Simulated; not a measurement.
Input file for the unnamed code:

Unnamed-code input:
```yaml
crystal:
  lattice:
    - [4.5687961768, 0.0, 0.0]
    - [-2.2843980884, 3.9566935538, 0.0]
    - [0.0, 0.0, 2.8246510621]
  atoms:
    - { symbol: Ti, position: [0.0, 0.0, 0.0] }
    - { symbol: Ti, position: [0.3333333333, 0.6666666667, 0.5] }
    - { symbol: Ti, position: [0.6666666667, 0.3333333333, 0.5] }
kpoints:
  mp_grid: { grid: [10, 10, 14] }
  band_path:
    path:
      - [[0.0, 0.0, 0.0], [0.5, 0.0, 0.0], [0.3333333333, 0.3333333333, 0.0], [0.0, 0.0, 0.0], [0.0, 0.0, 0.5], [0.5, 0.0, 0.5], [0.3333333333, 0.3333333333, 0.5], [0.0, 0.0, 0.5]]  # Γ-M-K-Γ-A-L-H-A
      - [[0.5, 0.0, 0.5], [0.5, 0.0, 0.0]]  # L-M
      - [[0.3333333333, 0.3333333333, 0.5], [0.3333333333, 0.3333333333, 0.0]]  # H-K
    npoints: 12
hamiltonian:
  xc: r2scan
  pseudopotentials: { paw: { folder: ./paw }, kind: paw }
scf:
  n_extra_bands: 8
  convergence: { dr2_threshold: 0.0000000001 }
  occupations: { method: gaussian, width: 0.1 }
checkpoint: { write: metal.run }
output:
  forces: true
  stress: true
  eigenvalues: true
  cutoff_correction: 700 eV
  dos:
    e_range: [-15.0, 12.0]
    de: 0.05
    nscf_kmesh: { grid: [16, 16, 22] }
    projected: { site_lists: { cell: [Ti] } }
```

Output (shortened):

```
Pseudopotentials: kind: paw
Pseudopotential: Ti, paw, valence charge 12
Functional definition: r2SCAN
Crystal: 3 atoms, lattice volume = 51.062 Å³
Basis set: ecut = 500 eV, 1301 PW (Γ), exchange–correlation on 144×144×96 points (64 copies of the dense FFT grid, shifted against one another)
Bands: 26, of which v1, the nominal top of the filled ones, is band 18 counted from 1 (17 counted from 0)
Symmetry: 24 space group operations
Space group: P6/mmm (ITA 191), of the structure as read, at distance tolerance 3.7e-5 Å
k-points: 112 of 1400
PAW frozen core: Ti, regenerated for the run's functional
Initial density: superposition of atomic densities (chi_scale 0.1, normalization cell)
Initial wavefunctions: pseudopotential atomic-orbital guess
Eigensolver: davidson
Functional: x = r2scan, c = r2scan; τ floored in thin density (d = 2e-4 eV/Å³)
SCF iter   1: F=—  HF=-7513.784513 eV  |F-HF|=—  |Δ(HF+E_count)|=         —  Δρ=7.09e-2  dr2=2.74e0  dr2_τ=9.59e-2  ethr=3.10e-3  ⟨swp⟩=3.4  Hψ=9846  notcnv=0
all-band conjugate gradients solve this SCF's bands
preconditioner: auto → none
SCF iter   2: F=—  HF=-7513.258640 eV  |F-HF|=—  |Δ(HF+E_count)|=   5.26e-1  Δρ=3.01e-2  dr2=5.82e-1  dr2_τ=2.01e-2  ethr=3.10e-3  ⟨swp⟩=2.1  Hψ=5898  notcnv=0  defer=304
SCF iter   3: F=—  HF=-7514.140743 eV  |F-HF|=—  |Δ(HF+E_count)|=   8.82e-1  Δρ=9.67e-2  dr2=1.02e1  dr2_τ=2.83e-1  ethr=1.62e-3  ⟨swp⟩=3.2  Hψ=6932  notcnv=0  defer=300  recentre
SCF iter   4: F=—  HF=-7513.168753 eV  |F-HF|=—  |Δ(HF+E_count)|=   9.72e-1  Δρ=1.21e-2  dr2=9.05e-2  dr2_τ=5.47e-3  ethr=1.62e-3  ⟨swp⟩=2.6  Hψ=6274  notcnv=0  defer=312
SCF iter   5: F=—  HF=-7513.175808 eV  |F-HF|=—  |Δ(HF+E_count)|=   7.05e-3  Δρ=2.58e-3  dr2=4.95e-3  dr2_τ=1.40e-4  ethr=2.52e-4  ⟨swp⟩=2.0  Hψ=3711  notcnv=0  defer=315
SCF iter   6: F=—  HF=-7513.176042 eV  |F-HF|=—  |Δ(HF+E_count)|=   2.35e-4  Δρ=1.12e-3  dr2=1.11e-3  dr2_τ=3.91e-5  ethr=1.37e-5  ⟨swp⟩=2.0  Hψ=3164  notcnv=0  defer=315
SCF iter   7: F=—  HF=-7513.175966 eV  |F-HF|=—  |Δ(HF+E_count)|=   7.64e-5  Δρ=2.23e-4  dr2=1.48e-5  dr2_τ=3.26e-6  ethr=3.07e-6  ⟨swp⟩=2.0  Hψ=3004  notcnv=0  defer=315
SCF iter   8: F=—  HF=-7513.175974 eV  |F-HF|=—  |Δ(HF+E_count)|=   8.33e-6  Δρ=1.01e-4  dr2=4.91e-6  dr2_τ=1.53e-7  ethr=4.12e-8  ⟨swp⟩=2.1  Hψ=3147  notcnv=0  defer=315
SCF iter  11: F=-7513.175976 eV  HF=-7513.175976 eV  |F-HF|=4.46e-11  |Δ(HF+E_count)|=  1.10e-10  Δρ=3.71e-7  dr2=7.41e-11  dr2_τ=3.78e-12  ethr=1.00e-12  ⟨swp⟩=7.8  Hψ=13231  notcnv=0
SCF 1 converged in 11 iterations: F = -7513.175976 eV  dr2 = 7.41e-11
NSCF: frozen V_eff on 111 k-points
NSCF: frozen V_eff on 360 k-points
SCF converged after 11 iterations
Free energy (F): -7513.175976 eV
Harris-Foulkes:  -7513.175976 eV  (|F-HF|=4.46e-11)
Internal energy: -7513.165560 eV  (E = F + TS)
E sigma→0 (E₀):  -7513.170768 eV
Entropy (-TS):   -0.010416 eV (-3.472 meV/atom)
Estimated correction to a cutoff of 700 eV: -0.011569 eV
Fermi energy:    13.532411 eV
--- Per-component energies (eV) ---
  E_band       = -505.019936
  E_kinetic    = 843.496130
  E_local      = -2583.530728  (includes V_loc(G=0)·N_el)
  E_nonlocal   = 179.276018
  E_hartree    = 1022.802421
  E_xc         = -336.225791
  E_vxc        = -482.267004  (∫ρ·V_xc dr)
  E_paw        = -3152.138048  (= ΣΔE_a)
  E_vpaw       = -538.647877  (= ΣTr[D̂ρ^β])
  E_aug_tail   = -0.000070  (compensation charges beyond the density's cutoff)
  E_vtau       = 31.048549  (kinetic-family band-sum trace: ∫τ·v_τ [+ j·A + Jᵃ·Aᵃ] dr)
  E_ewald      = -3486.085123
  E_core_change = -0.760369  (= ΣΔE_core)
  E_smearing   = -0.010416  (= −TS)
  E_closure    =  0.000000  (closes the sum)
  Σ components = -7513.175976   (vs F -7513.175976, Δ=0.00e0)
  [band-id]    e_kinetic+e_local+e_nonlocal+2·e_hartree+e_vxc+e_vpaw+e_augmentation_tail+e_vtau = -505.020140   (vs E_band -505.019936, Δ=-2.04e-4)
--- Forces (eV/Å), atoms counted from 1 ---
  atom   1  Ti     0.00000000     0.00000000     0.00000000
  atom   2  Ti     0.00000000     0.00000000     0.00000000
  atom   3  Ti     0.00000000     0.00000000     0.00000000
  max |Σ_I F_I| component: 3.70e-17 eV/Å
--- Stress (GPa, compression-positive) ---
       -0.001617       0.000000       0.000000
        0.000000      -0.001617       0.000000
        0.000000       0.000000      -0.000300
  P = ⅓ Tr σ = -0.0012 GPa (-0.012 kbar)
  The stress holds the Pulay correction. Without it, at fixed plane waves, as pw.x and ABINIT print it: P = -0.0985 GPa
  The stress includes an estimate of the error left by incomplete SCF convergence (largest component 0.0002 GPa).
--- Band table (eV; the first three rows and the last of 112) ---
  k-point 0: bands = ["-45.7469", "-45.4914", "-45.3250", "-21.0010", "-21.0010", "-20.9230", "-20.9230", "-20.6261", "-20.4119", "-20.3259", "-20.3098", "-20.3098", "6.9751", "11.4968", "12.7390", "12.7390", "12.7594", "12.7594", "13.5502", "14.3411", "14.9616", "14.9616", "15.4809", "15.4809", "15.6186", "15.6186"]
  k-point 1: bands = ["-45.7434", "-45.4893", "-45.3223", "-20.9957", "-20.9957", "-20.9197", "-20.9197", "-20.6480", "-20.4386", "-20.3480", "-20.3104", "-20.3104", "7.0971", "11.5879", "12.6800", "12.6800", "12.6851", "12.6851", "13.7078", "14.4431", "14.9192", "14.9192", "15.4595", "15.4595", "15.7081", "15.7081"]
  k-point 2: bands = ["-45.7333", "-45.4832", "-45.3147", "-20.9805", "-20.9805", "-20.9105", "-20.9105", "-20.7089", "-20.5130", "-20.4095", "-20.3120", "-20.3120", "7.4538", "11.8320", "12.4617", "12.4617", "12.5372", "12.5372", "14.1676", "14.7460", "14.8574", "14.8574", "15.3859", "15.3859", "15.9063", "15.9063"]
  k-point 111: bands = ["-45.6733", "-45.3711", "-45.3483", "-21.1867", "-21.0264", "-20.9861", "-20.7913", "-20.7436", "-20.7264", "-20.6355", "-20.5479", "-20.2489", "10.7418", "11.7426", "12.1551", "12.1796", "12.3531", "12.4894", "14.0252", "14.4040", "14.4076", "14.5533", "15.8834", "16.2172", "17.0669", "17.5153"]
  band table: 26 of 26 bands, residual norms ≤ 1.0e-3 eV
```

Cost: around 40 core-seconds (rough) on shared cores.

This is a known high-pressure phase of the composition, computed here at zero pressure and temperature. The cell was relaxed with r²SCAN under the symmetry of its start; its stability against distortions is not shown here. No spin polarisation was allowed. Axis ratios of metals converge slowly with the k-mesh, so a and c are less sure than the volume.

Potentials: the earlier of the program's two PAW sets. The files were generated under PBE; for other functionals the program regenerates the frozen cores, and for LDA and PBEsol the local potential too.

The unnamed code is a plane-wave DFT program.
